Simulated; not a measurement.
**NbCd3: stiffness from a series of strains**

```
CELL_PARAMETERS angstrom
4.21500 0.00000 0.00000
0.00000 4.21500 0.00000
0.00000 0.00000 4.21500
ATOMIC_POSITIONS crystal
Nb 0.00000 0.00000 0.00000
Cd 0.00000 0.50000 0.50000
Cd 0.50000 0.00000 0.50000
Cd 0.50000 0.50000 0.00000
```

Atoms are numbered in the order listed.

The cell comes from COD entry 2310296, which wasn't checked; take it as a given geometry.

Spin polarisation is left out, and whether a magnetic state lies lower isn't shown here.

Theory: DFT, LDA, all-electron LAPW, scalar-relativistic.

Sampling and basis: a Γ-centred 9×9×9 k mesh, Fermi–Dirac smearing of 0.08 eV, basis error target 0.5 meV/atom, no spin polarisation.

The strain is applied along the Cartesian axes of the cell as listed (the other components stay zero). Fractional coordinates are held (clamped ions).

σ is the change of stress from the unstrained cell, whose pressure is -2.53 GPa (positive in compression); in σ tension is positive, so slopes are stress–strain coefficients at that pressure. In a metal the k mesh adds noise.

Only quantities that a quadratic follows smoothly over the whole series are listed; rougher ones are left out.

```tsv
εxx = εyy	σzz (GPa)	σxx (GPa)
-0.0200	-3.78	-5.57
0.0000	0.00	0.00
0.0100	1.64	2.31
0.0200	3.10	4.35
```

**Question.** Fit the series and read off the stiffness at zero strain.

**Answer.** Least-squares fits y = p0 + p1 x + p2 x² to the rows give σzz (GPa): p1 = 172, p2 = -850; σxx (GPa): p1 = 248, p2 = -1500. So 2 C12 = 172 GPa and C11 + C12 = 248 GPa.

**Question.** One run, at εxx = εyy = -0.0100, is withheld. Predict its row.

**Answer.** The fits give -1.80, -2.64; the run gave -1.81, -2.61.

Time and hardware: 5 timed runs behind this (inputs of 4 atoms) needed 1.9 to 2.5 min of wall time each (median 2.2 min), on one thread of Arm Neoverse V1 or Intel Xeon Platinum 8259CL (Skylake/Cascade Lake). Launch command: `dft run input.yaml --threads 1 --pin off --max-ram 4096MiB --backend cpu --events-out ev --progress --plain --runs-dir out`. The hosts were shared, so the times are rough. The program was a development build.
